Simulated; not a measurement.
An input:

Input:
```yaml
crystal:
  lattice:
    - [-1.51, 1.51, 1.51]
    - [1.51, -1.51, 1.51]
    - [1.51, 1.51, -1.51]
  atoms:
    - { symbol: V, position: [0.0, 0.0, 0.0], spin: 2.0 }
kpoints:
  mp_grid: { grid: [15, 15, 15] }
basis: { xc_grid: 2 }
hamiltonian:
  xc: pbesol
  pseudopotentials: { kind: paw }
magnetization: { spin_polarized: true }
scf:
  occupations: { method: gaussian, width: 0.1 }
relax:
  f_tol: 0.02
  max_steps: 150
  cell: {}
output: { eigenvalues: true, populations: true }
```

### Question
How many symmetry operations and irreducible k-points will the run report?

### Answer
48 operations, 120 of 3375 k-points.

### Question
With a cutoff of 420 eV, how many plane waves at Γ?

### Answer
249.

It took very roughly 30 core-seconds on shared server cores.

Space group Im-3m (bcc (W type)). The PBEsol relaxation kept the symmetry of its start. The workflow began spin-polarised and lost its moments.

Potentials: the later of the program's two PAW sets.

The program is a plane-wave DFT code.
